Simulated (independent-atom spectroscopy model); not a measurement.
## X-ray reflectivity of HfO₂ / Be / CdTe / GaP / GaAs

Calculated: specular X-ray reflectivity by Parratt recursion with Névot-Croce roughness and Henke factors; no beam divergence or background; θ is the grazing angle of incidence, not 2θ. Photon energy 10000 eV; layers from the top.

| layer | density (g/cm³) | thickness (nm) | roughness of its top (nm) |
| --- | --- | --- | --- |
| HfO₂ | 8.99 | 1.91 | 0.64 |
| Be | 1.7 | 1.68 | 0.56 |
| CdTe | 5.43 | 39.5 | 0.56 |
| GaP | 3.77 | 25.6 | 0.57 |
| GaAs | 5.32 | substrate | 0.3 |

(θ (°), log₁₀ R): (0.060, -0.02), (0.070, -0.03), (0.080, -0.03), (0.090, -0.04), (0.100, -0.04), (0.110, -0.05), (0.120, -0.05), (0.130, -0.06), (0.140, -0.07), (0.150, -0.07), (0.160, -0.08), (0.170, -0.09), (0.180, -0.10), (0.190, -0.11), (0.200, -0.13), (0.210, -0.15), (0.220, -0.17), (0.230, -0.21), (0.240, -0.29), (0.250, -0.46), (0.260, -0.76), (0.270, -0.98), (0.280, -0.97), (0.290, -1.39), (0.300, -1.76), (0.310, -1.43), (0.320, -1.53), (0.330, -1.90), (0.340, -2.01), (0.350, -2.09), (0.360, -2.25), (0.370, -1.99), (0.380, -1.84), (0.390, -2.01), (0.400, -2.61), (0.410, -2.50), (0.420, -2.05), (0.430, -1.98), (0.440, -2.14), (0.450, -2.30), (0.460, -2.26), (0.470, -2.26), (0.480, -2.38), (0.490, -2.33), (0.500, -2.11), (0.510, -2.01), (0.520, -2.10), (0.530, -2.36), (0.540, -2.50), (0.550, -2.29)

The reflectivity stays below one half from 0.25° on. Away from its ends the grid shows 6 minima deeper than 0.02 in log₁₀ R, and log₁₀ R is -2.3 at 0.55°.
